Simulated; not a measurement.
The relaxed structure here is a generated cell of SnO: the first start was made by placing the elements on the sites of a structure type, and the end was not matched to a known phase here, so it may be hypothetical. Known forms of SnO include space group No. 129.

A relaxed structure of SnO. These are PBE (plane waves to 420 eV, PAW, scalar-relativistic) values and carry that method's errors.

```
CELL_PARAMETERS angstrom
      5.94010     0.00000     0.00000
      0.00000     3.30271     0.00000
      0.00000     0.00000     3.81159
ATOMIC_POSITIONS crystal
  Sn 0.75000 0.00000 0.88625
  Sn 0.25000 0.00000 0.11375
  O  0.25000 0.50000 0.43636
  O  0.75000 0.50000 0.56364
```

Task: Determine the symmetry and give the standard cell with its independent sites.

Result: Space group Pmma (No. 51); a = 5.940 Å, b = 3.303 Å, c = 3.812 Å, α = β = γ = 90.00°

```json
[
 {"atom": "Sn", "site": "2e", "symmetry": "mm2", "x": "0.2500", "y": "0.0000", "z": "0.1137"},
 {"atom": "O", "site": "2f", "symmetry": "mm2", "x": "0.2500", "y": "0.5000", "z": "0.4364"}
]
```

Task: Give the shortest distances between elements (the closest pairs, up to four, under 3.6 Å).

Result: O–Sn 2.06 Å; O–O 3.01 Å; Sn–Sn 3.09 Å.

```json
{
  "volume_per_atom": "18.69 Å³",
  "density": "5.98 g/cm³",
  "band_gap": "no gap (metallic)",
  "Density of states at the Fermi level": "about 0.12 states/eV/atom (0.05 eV Fermi–Dirac broadening, 8×14×12 k-mesh)"
}
```

No spin polarisation in the result.

The run could not lose the symmetry of its start: the end is stationary, and may be a saddle point rather than a minimum.

It was reached from a disturbed copy of a Cmmm (No. 65) cell (AFLOW prototype AB_oC8_65_j_g (as in VIr)), against which it lies -0.24 eV/atom.
